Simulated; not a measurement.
BRh (NiAs type), relaxed with r²SCAN (plane waves, PAW): a = b = 3.3594 Å, c = 4.1327 Å, α = β = 90.00°, γ = 120.00°.

```
Property                              Value
------------------------------------  -----
ΔH_f (eV/atom)                        -0.44
B₀ by P(V) fit (GPa)                    291
K_Hill (GPa)                            294
G_Hill (GPa)                            114
highest Γ mode, no LO–TO term (cm⁻¹)    566
Θ_D (K)                                 540
```

Question: The same phase is relaxed and computed with PBEsol in the same code. What are the cell and these values now?

Answer: a = b = 3.354 Å, c = 4.090 Å, α = β = 90.00°, γ = 120.00°.

- ΔH_f (eV/atom) = -0.43
- B₀ by P(V) fit (GPa) = 298
- K_Hill (GPa) = 302
- G_Hill (GPa) = 116
- highest Γ mode, no LO–TO term (cm⁻¹) = 586
- Θ_D (K) = 542

Standing as an ambient phase not checked: BRh, NiAs type. All cells were relaxed under the symmetry of their starts (and spin orders); stability against distortions was not tested throughout. Rows with no word on spin ran without spin polarisation. Spin–orbit coupling is left out wherever it is not named.

Potentials: the later of the program's two PAW sets.

The program is a plane-wave DFT code.

Formation energies count from the lowest solids of the elements computed at the same level, not from gases.
